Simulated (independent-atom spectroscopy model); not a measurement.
Model calculation of the specular X-ray reflectivity by Parratt recursion with Névot-Croce roughness and Henke factors; no beam divergence or background; θ is the grazing angle of incidence, not 2θ. Photon energy 8047.8 eV (λ = 1.5406 Å).

Question: A film of Sc lies on Al₂O₃ (density 3.95 g/cm³, roughness 0.42 nm). What thickness, density and surface roughness give this curve?

```tsv
θ (°)	log₁₀ R
0.08	-0.02
0.11	-0.03
0.14	-0.05
0.17	-0.07
0.2	-0.10
0.23	-0.20
0.26	-1.24
0.29	-0.87
0.32	-1.46
0.35	-1.26
0.38	-1.89
0.41	-2.28
0.44	-1.85
0.47	-2.05
0.5	-2.78
0.53	-2.57
0.56	-2.32
0.59	-2.56
0.62	-3.23
0.65	-2.93
0.68	-2.70
0.71	-2.92
0.74	-3.54
0.77	-3.29
0.8	-3.02
0.83	-3.18
0.86	-3.75
0.89	-3.63
0.92	-3.31
0.95	-3.40
0.98	-3.90
1.01	-3.97
1.04	-3.58
1.07	-3.59
1.1	-4.00
1.13	-4.28
1.16	-3.86
1.19	-3.78
1.22	-4.08
1.25	-4.52
1.28	-4.13
1.31	-3.97
1.34	-4.17
1.37	-4.65
1.4	-4.42
1.43	-4.16
1.46	-4.27
1.49	-4.71
1.52	-4.70
1.55	-4.37
```

Answer: The curve was made with thickness 34.1 nm, density 2.84 g/cm³ and roughness 0.23 nm. In a fit the fringe spacing fixes the thickness, the fringe contrast the density (the film is lighter than the substrate, whose critical angle can dominate), and the decay at high angle the roughness. Three successive clear minima on this grid, from 1.25° to 1.49°, give λ/(2Δsin θ) ≈ 37 nm without a refraction correction.
